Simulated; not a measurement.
Input:

W$_{2}$N:
```xyz
3
Lattice="2.9576 0.0000 0.0000 0.0000 2.9576 0.0000 0.0000 0.0000 4.1506" Properties=species:S:1:pos:R:3 pbc="T T T"
W      0.0000     0.0000     0.0000
W      1.4788     1.4788     2.0753
N      1.4788     1.4788     0.0000
```

This is the PBEsol-relaxed structure.

All from PBEsol (plane waves, PAW), unless another level is named. Estimate the highest zone-centre frequency.

575 cm⁻¹.

Give the bulk modulus (Birch–Murnaghan fit).

367 GPa.

Space group P4/mmm. A made-up cell: these elements were put on the sites of a structure type; neither database checked (COD, Materials Project) lists it. Its standing as an ambient phase is unchecked. The cell was relaxed with PBEsol under the symmetry of its start; of distortions, only those at the zone centre were tested. The run is not spin-polarised. With an odd number of electrons in the cell and no spin polarisation, the count alone makes it a metal. As this level gives no gap, phonon frequencies hold no LO–TO term and depend on the k-mesh and smearing (Fermi–Dirac, 0.1 eV here). Scalar-relativistic: spin–orbit coupling is off unless named, which matters more the heavier the elements.

Potentials: the earlier of the program's two PAW sets. The files were generated under PBE; for other functionals the program regenerates the frozen cores, and for LDA and PBEsol the local potential too.
